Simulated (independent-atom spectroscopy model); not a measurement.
**X-ray reflectivity of SrTiO₃ / WSe₂ / GaP / Si**

Model calculation of the specular X-ray reflectivity by Parratt recursion with Névot-Croce roughness and Henke factors; no beam divergence or background; θ is the grazing angle of incidence, not 2θ. Photon energy 8047.8 eV; layers from the top.

```
 layer  density (g/cm³)  thickness (nm)  roughness of its top (nm)
SrTiO₃             4.62            33.5                       0.64
  WSe₂             8.26            15.9                        0.4
   GaP             3.82            3.31                       0.36
    Si             2.33       substrate                       0.18
```

(θ (°), log₁₀ R): (0.070, -0.01), (0.090, -0.01), (0.110, -0.02), (0.130, -0.02), (0.150, -0.02), (0.170, -0.03), (0.190, -0.03), (0.210, -0.04), (0.230, -0.05), (0.250, -0.06), (0.270, -0.08), (0.290, -0.14), (0.310, -0.58), (0.330, -0.41), (0.350, -0.50), (0.370, -1.38), (0.390, -0.63), (0.410, -0.92), (0.430, -2.65), (0.450, -1.80), (0.470, -2.14), (0.490, -1.64), (0.510, -1.44), (0.530, -1.80), (0.550, -3.56), (0.570, -2.02), (0.590, -1.80), (0.610, -2.05), (0.630, -2.69), (0.650, -2.83), (0.670, -2.80), (0.690, -3.06), (0.710, -2.65), (0.730, -2.35), (0.750, -2.41), (0.770, -2.95), (0.790, -4.08), (0.810, -2.76), (0.830, -2.52), (0.850, -2.69)

The reflectivity stays below one half from 0.31° on. Away from its ends the grid shows 8 minima deeper than 0.02 in log₁₀ R, and log₁₀ R is -2.7 at 0.85°.
